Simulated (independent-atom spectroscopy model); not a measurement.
Calculated for a thin film: kinematic factor at the mean atomic weight, Rutherford cross section in the laboratory frame with L'Ecuyer screening, area = atoms × cross section. Energy loss, isotope splitting and nuclear resonances are left out, resolution is ideal, and atoms about as light as the ion give no peak. Conditions: 3 MeV ⁷Li ions, scattering angle 170°.

Q: Which composition gives this spectrum?

| energy (keV) | relative intensity |
| --- | --- |
| 210 | 0.66 |
| 1817 | 6.8 |
| 2554 | 100.0 |

In this model the signal per atom, relative to the largest, is 0.00328 for the peak at 210, 0.136 for the peak at 1817, 1.00 for the peak at 2554.

A. Yb₂Fe₃C₆
B. Yb₂FeC₂
C. Yb₂Fe₃C₄
D. Yb₂FeC₄

A: D. Assignments: 210 C, 1817 Fe, 2554 Yb. Intensity over signal per atom gives C 0.66/0.00328 ≈ 200, Fe 6.8/0.136 ≈ 50, Yb 100.0/1.00 ≈ 100, in the ratio 4 : 1 : 2.
